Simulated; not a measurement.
The relaxed structure here is a generated cell of Co: the first start was made by a random draw of sites in a space group, and the end was not matched to a known phase here, so it may be hypothetical. Known forms of Co include space group No. 194.

The end point of a relaxation of Co. The numbers are results of PBE (plane waves to 420 eV, PAW, scalar-relativistic), not measurements.

```
CELL_PARAMETERS angstrom
      2.34067     0.00000     0.00000
      0.00000     2.34067     0.00000
      0.00000     0.00000     2.34067
ATOMIC_POSITIONS crystal
  Co 0.00000 0.00000 0.00000
```

### Question
Determine the symmetry and give the standard cell with its independent sites.

### Answer
Space group Pm-3m (No. 221); a = b = c = 2.3407 Å, α = β = γ = 90.00°

| atom | site | symmetry | x | y | z |
|---|---|---|---|---|---|
| Co | 1a | m-3m | 0.0000 | 0.0000 | 0.0000 |

This is the simple cubic type.

### Question
Give the shortest distances between elements (the closest pairs, up to four, under 3.6 Å).

### Answer
Co–Co 2.34 Å.

| Quantity | Value |
|---|---|
| Volume per atom | 12.82 Å³ |
| Density | 7.63 g/cm³ |
| Band gap | no gap (metallic) |
| Density of states at the Fermi level | about 1.5 states/eV/atom (0.05 eV Fermi–Dirac broadening, 20×20×20 k-mesh) |
| Magnetic moment | net 1.89 μB/atom, ferromagnetic |

Spin state reached: ferromagnetic (net 1.89 μB/atom), from parallel starting moments; other spin orders were not run from this start.

The run could not lose the symmetry of its start, so the end can be a saddle point.
